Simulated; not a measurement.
Input, command and steps of a relaxation.

```yaml
crystal:
  lattice:
    - [0.0, 3.7112467714, 5.1392177593]
    - [2.8845679431, 0.0, 5.1392177593]
    - [2.8845679431, 3.7112467714, 0.0]
  atoms:
    - { symbol: Hf, position: [0.6666666667, 0.3333333333, 0.3333333333] }
    - { symbol: Hf, position: [0.3333333333, 0.6666666667, 0.6666666667] }
    - { symbol: Cl, position: [0.25, 0.75, 0.25] }
    - { symbol: Cl, position: [0.75, 0.25, 0.75] }
basis:
  ecutwfc: 420
kpoints:
  mp_grid: { grid: [4, 4, 4] }
hamiltonian:
  xc: pbe
scf:
  occupations: { method: gaussian, width: 0.1 }
  lower_state_search: "off"
output:
  forces: true
  stress: true
  eigenvalues: true
relax:
  adjacent_minimum: "off"
  f_tol: 0.04
  max_steps: 70
  cell: { stress_tol: 0.4 }
```

```bash
dft run input.yaml --threads 1 --pin off --max-ram 2560MiB --backend cpu --events-out ev --progress --plain --runs-dir out
```

Computed with DFT PBE, scalar-relativistic, plane waves, PAW.

Of 15 frames 10 are shown, positions in Å and forces in eV/Å; the SCF threshold varies from step to step. Steps run on the plane waves of an earlier cell, with a Pulay correction in the pressure. The basis is chosen afresh for the last frame, the zero of the energies, and at times for earlier ones too; energy and pressure step there, also at an unchanged geometry. Here that happened at step 15 (-2 meV/atom, -0.1 GPa); the frames before carry an error of that size.

```xyz
4
Lattice="0.0000 3.7112 5.1392 2.8846 0.0000 5.1392 2.8846 3.7112 0.0000" Properties=species:S:1:pos:R:3:forces:R:3 pbc="T T T" step=1 free_energy_over_end_meV_per_atom=3338.20 pressure_GPa=53.19
Hf    1.9230    3.7112    5.1392  -24.8300    0.0000    0.0000
Hf    3.8461    3.7112    5.1392   24.8300    0.0000    0.0000
Cl    2.8846    1.8556    5.1392    0.0000  -11.4508    0.0000
Cl    2.8846    5.5669    5.1392    0.0000   11.4508    0.0000
4
Lattice="0.0000 3.8445 5.0560 3.1029 0.0000 5.0560 3.1029 3.8445 0.0000" Properties=species:S:1:pos:R:3:forces:R:3 pbc="T T T" step=3 free_energy_over_end_meV_per_atom=959.33 pressure_GPa=8.09
Hf    1.8333    3.8445    5.0560   -2.1827    0.0000    0.0000
Hf    4.3725    3.8445    5.0560    2.1827    0.0000    0.0000
Cl    3.1029    1.7987    5.0560    0.0000   -1.0348    0.0000
Cl    3.1029    5.8902    5.0560    0.0000    1.0348    0.0000
4
Lattice="0.0000 3.9064 4.8101 3.2132 0.0000 4.8101 3.2132 3.9064 0.0000" Properties=species:S:1:pos:R:3:forces:R:3 pbc="T T T" step=4 free_energy_over_end_meV_per_atom=800.62 pressure_GPa=2.24
Hf    1.8774    3.9064    4.8101   -0.8105    0.0000    0.0000
Hf    4.5490    3.9064    4.8101    0.8105    0.0000    0.0000
Cl    3.2132    1.8064    4.8101    0.0000   -0.3803    0.0000
Cl    3.2132    6.0064    4.8101    0.0000    0.3803    0.0000
4
Lattice="0.0000 3.9898 4.3082 3.2900 0.0000 4.3082 3.2900 3.9898 0.0000" Properties=species:S:1:pos:R:3:forces:R:3 pbc="T T T" step=6 free_energy_over_end_meV_per_atom=623.06 pressure_GPa=-2.00
Hf    1.8802    3.9898    4.3082   -0.3689    0.0000    0.0000
Hf    4.6998    3.9898    4.3082    0.3689    0.0000    0.0000
Cl    3.2900    1.8373    4.3082    0.0000    0.1090    0.0000
Cl    3.2900    6.1424    4.3082    0.0000   -0.1090    0.0000
4
Lattice="0.0000 4.0321 4.0512 3.3358 0.0000 4.0512 3.3358 4.0321 0.0000" Properties=species:S:1:pos:R:3:forces:R:3 pbc="T T T" step=7 free_energy_over_end_meV_per_atom=518.27 pressure_GPa=-4.14
Hf    1.8866    4.0321    4.0512   -0.1854    0.0000    0.0000
Hf    4.7850    4.0321    4.0512    0.1854    0.0000    0.0000
Cl    3.3358    1.8499    4.0512    0.0000    0.2630    0.0000
Cl    3.3358    6.2143    4.0512    0.0000   -0.2630    0.0000
4
Lattice="0.0000 4.0798 3.5501 3.3370 0.0000 3.5501 3.3370 4.0798 0.0000" Properties=species:S:1:pos:R:3:forces:R:3 pbc="T T T" step=9 free_energy_over_end_meV_per_atom=273.48 pressure_GPa=-4.55
Hf    1.8477    4.0798    3.5501   -0.4439    0.0000    0.0000
Hf    4.8263    4.0798    3.5501    0.4439    0.0000    0.0000
Cl    3.3370    1.8895    3.5501    0.0000    0.3672    0.0000
Cl    3.3370    6.2702    3.5501    0.0000   -0.3672    0.0000
4
Lattice="0.0000 4.1042 3.2971 3.3149 0.0000 3.2971 3.3149 4.1042 0.0000" Properties=species:S:1:pos:R:3:forces:R:3 pbc="T T T" step=10 free_energy_over_end_meV_per_atom=161.75 pressure_GPa=-3.12
Hf    1.8031    4.1042    3.2971   -0.6078    0.0000    0.0000
Hf    4.8267    4.1042    3.2971    0.6078    0.0000    0.0000
Cl    3.3149    1.9242    3.2971    0.0000    0.3919    0.0000
Cl    3.3149    6.2843    3.2971    0.0000   -0.3919    0.0000
4
Lattice="0.0000 4.3321 3.1342 3.0267 0.0000 3.1342 3.0267 4.3321 0.0000" Properties=species:S:1:pos:R:3:forces:R:3 pbc="T T T" step=12 free_energy_over_end_meV_per_atom=9.04 pressure_GPa=1.80
Hf    1.4978    4.3321    3.1342    0.2318    0.0000    0.0000
Hf    4.5556    4.3321    3.1342   -0.2318    0.0000    0.0000
Cl    3.0267    2.2103    3.1342    0.0000   -0.2720    0.0000
Cl    3.0267    6.4539    3.1342    0.0000    0.2720    0.0000
4
Lattice="0.0000 4.4280 3.1384 3.0241 0.0000 3.1384 3.0241 4.4280 0.0000" Properties=species:S:1:pos:R:3:forces:R:3 pbc="T T T" step=13 free_energy_over_end_meV_per_atom=2.54 pressure_GPa=-0.22
Hf    1.5121    4.4280    3.1384   -0.0005    0.0000    0.0000
Hf    4.5361    4.4280    3.1384    0.0005    0.0000    0.0000
Cl    3.0241    2.2141    3.1384    0.0000   -0.0005    0.0000
Cl    3.0241    6.6418    3.1384    0.0000    0.0005    0.0000
4
Lattice="0.0000 4.4063 3.1436 3.0276 0.0000 3.1436 3.0276 4.4063 0.0000" Properties=species:S:1:pos:R:3:forces:R:3 pbc="T T T" step=15 free_energy_over_end_meV_per_atom=0.00 pressure_GPa=-0.14
Hf    1.5140    4.4063    3.1436   -0.0027    0.0000    0.0000
Hf    4.5413    4.4063    3.1436    0.0027    0.0000    0.0000
Cl    3.0276    2.2032    3.1436    0.0000   -0.0005    0.0000
Cl    3.0276    6.6093    3.1436    0.0000    0.0005    0.0000
```

The start is a random arrangement. At the end the space group is Pmmm (tolerance 0.05 Å).

Time: 2.2 min on 1 thread of Intel(R) Xeon(R) Platinum 8259CL CPU @ 2.50GHz (Skylake/Cascade Lake) (shared host), peak memory 0.48 GiB.

The k mesh is coarse. Spin–orbit coupling is left out, which can shift energies with elements as heavy as these. 